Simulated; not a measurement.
ScAs$_{4}$Si$_{2}$:
```xyz
7
Lattice="3.7453 0.0000 0.0000 -1.8726 3.2435 0.0000 0.0000 0.0000 46.0000" Properties=species:S:1:pos:R:3 pbc="T T F"
As     0.0000     2.1623    17.9844
Si     1.8726     1.0812    19.0632
As     1.8726     1.0812    21.3912
Sc     0.0000     0.0000    23.0000
As     0.0000     2.1623    24.6088
Si     0.0000     2.1623    26.9368
As     1.8726     1.0812    28.0156
```
Free-standing layer in the xy plane with vacuum along z and no interaction between images.

Relaxed with PBE.

Question: All from plane-wave PAW PBE, unless another level is named. Give the electronic character.

Answer: metallic.

Question: Next, the gap with spin–orbit coupling?

Answer: none.

Question: And the work function?

Answer: 5.08 eV.

Space group P-3m1 (MA2Z4 (octahedral core, outer Z over the far inner Z)-type). The layer was typed in or built on a layer type; whether it exists free-standing was not checked. The PBE relaxation kept the symmetry of its start; its stability against distortions is not shown here. The workflow began spin-polarised and lost its moments. The cell computed holds one Sc atom, so antiferromagnetic order between Sc atoms was not within reach. Scalar-relativistic: spin–orbit coupling is off unless named, which matters more the heavier the elements.

Potentials: the later of the program's two PAW sets.
